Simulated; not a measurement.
A 4-atom cell of LuF3 (P-3m1) from a materials database, relaxed with r2SCAN, was run in a PAW code under altered settings. All numbers are computed, without spin polarisation but where a row says otherwise.

```xyz
4
Lattice="3.8660 0.0000 0.0000 -1.9330 3.3480 0.0000 0.0000 0.0000 4.2675" Properties=species:S:1:pos:R:3 pbc="T T T"
Lu    0.0000    0.0000    2.1338
F     0.0000    2.2320    2.6011
F     1.9330    1.1160    1.6664
F     0.0000    0.0000    0.0000
```

The base run's other keys:
```yaml
kpoints:
  mp_grid: { grid: [6, 6, 4] }
hamiltonian:
  xc: hse06
scf:
  occupations: { method: fixed }
  n_extra_bands: 5
```

It takes 16 iterations with 1107 plane waves at 420 eV and 24 k points, and leaves a mean stress of +1.75 GPa. The gap over this mesh is 9.427 eV. It ran on 4 threads of Arm Neoverse N1 (shared host).

Outcomes, with energy and stress as changes against the base:
```tsv
setting	outcome	ΔF (meV/atom)	Δ mean stress (GPa)	gap on the mesh (eV)	iterations	wall time
scf.exx.ecutfock_ratio: 1	converged	+81	0.0	9.424	16	39 s
PBE hybrid, exx coeff 0.05, omega 0.5 1/Å	converged	–	+2.1	7.203	11	39 s
PBE hybrid, exx coeff 1.0, omega 0.2078 1/Å	converged	–	-6.8	16.419	21	52 s
scf.occupations: cold 0.05	converged	0.0	0.0	9.427	16	44 s
```
A dash marks a value that wasn't obtained or can't be compared. Stress is positive in compression. The base took 44 s.

- scf.exx.ecutfock_ratio: 1. The free energy moves by +81 meV an atom, the mean stress by 0.0 GPa and the gap on the mesh by -0.003 eV (to 9.424). 
- PBE hybrid, exx coeff 0.05, omega 0.5 1/Å. That is 5 % exact exchange, screened with ω = 0.5 1/Å, against HSE06's 25 % screened at 0.208 1/Å. The mean stress moves by +2.1 GPa and the gap on the mesh by -2.224 eV (to 7.203). Totals of different functionals aren't comparable.
- PBE hybrid, exx coeff 1.0, omega 0.2078 1/Å. That is 100 % exact exchange, screened with ω = 0.2078 1/Å, against HSE06's 25 % screened at 0.208 1/Å. The mean stress moves by -6.8 GPa and the gap on the mesh by +6.992 eV (to 16.419). Totals of different functionals aren't comparable.

Within 1 meV an atom, 0.1 GPa and 0.005 eV of the base stay: scf.occupations: cold 0.05.

Spin-orbit coupling is left out.

The stress of a hybrid is loosely converged in these runs.

The meshes of the hybrids are coarse, so their gaps aren't converged to the digits shown.
